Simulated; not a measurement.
The relaxed structure here is a generated cell of TaN: the first start was made by placing the elements on the sites of a structure type, and the end was not matched to a known phase here, so it may be hypothetical. Known forms of TaN include space group No. 225.

One stationary structure of TaN. These are PBE (plane waves to 420 eV, PAW, scalar-relativistic) values and carry that method's errors.

```xyz
8
Lattice="7.0350 0.0000 0.0000 0.0000 3.3353 0.0000 0.0000 0.0000 4.5884" Properties=species:S:1:pos:R:3 pbc="T T T"
N      5.9133     0.8338     0.0392
N      2.3958     0.8338     2.2550
N      1.1217     2.5015     4.5492
N      4.6392     2.5015     2.3334
Ta     0.7482     0.8338     3.4290
Ta     4.2657     0.8338     3.4536
Ta     6.2867     2.5015     1.1594
Ta     2.7692     2.5015     1.1348
```

Determine the symmetry and give the standard cell with its independent sites.

Space group Pnma (No. 62); a = 7.035 Å, b = 3.335 Å, c = 4.588 Å, α = 90.00°, β = 90.00°, γ = 90.00°

```json
[
 {"atom": "N", "site": "4c", "symmetry": ".m.", "x": "0.3406", "y": "0.2500", "z": "0.4914"},
 {"atom": "Ta", "site": "4c", "symmetry": ".m.", "x": "0.1064", "y": "0.2500", "z": "0.7473"}
]
```

Give the shortest distances between elements (the closest pairs, up to four, under 3.6 Å).

N–Ta 2.02 Å; N–N 2.80 Å; Ta–Ta 3.19 Å.

```json
{
  "volume_per_atom": "13.46 Å³",
  "density": "12.03 g/cm³",
  "band_gap": "no gap (metallic)",
  "Density of states at the Fermi level": "about 0.48 states/eV/atom (0.05 eV Fermi–Dirac broadening, 7×14×10 k-mesh)"
}
```

No spin polarisation in the result.

The run could not lose the symmetry of its start, so the end can be a saddle point.
